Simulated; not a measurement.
Data:

WN in space group P-6m2 (No. 187; N on 1a, W on 1d), a = 2.8405 Å, b = 2.8405 Å, c = 2.8789 Å, α = 90.00°, β = 90.00°, γ = 120.00°.

This is the PBEsol-relaxed structure.

**Question.** All from the unnamed program at the PBEsol level (PAW), unless another level is named. Estimate the electronic character.

**Answer.** metallic (no gap).

**Question.** Next, the formation energy from the elements (no fitted shifts)?

**Answer.** -0.27 eV/atom.

**Question.** And the gap with spin–orbit coupling?

**Answer.** none (metallic).

The workflow started from an entry of the Crystallography Open Database (COD), which files this formula under 2 space groups. Its standing as an ambient phase is unchecked. The cell was relaxed with PBEsol under the symmetry of its start; of distortions, only those at the zone centre were tested. The run is not spin-polarised. With an odd number of electrons in the cell and no spin polarisation, the count alone makes it a metal. The references are the lowest solids computed at this level, not always the standard phases (solids in place of the gases). Spin–orbit coupling is left out wherever it is not named.

Potentials: the earlier of the program's two PAW sets. The files were generated under PBE; for other functionals the program regenerates the frozen cores, and for LDA and PBEsol the local potential too.
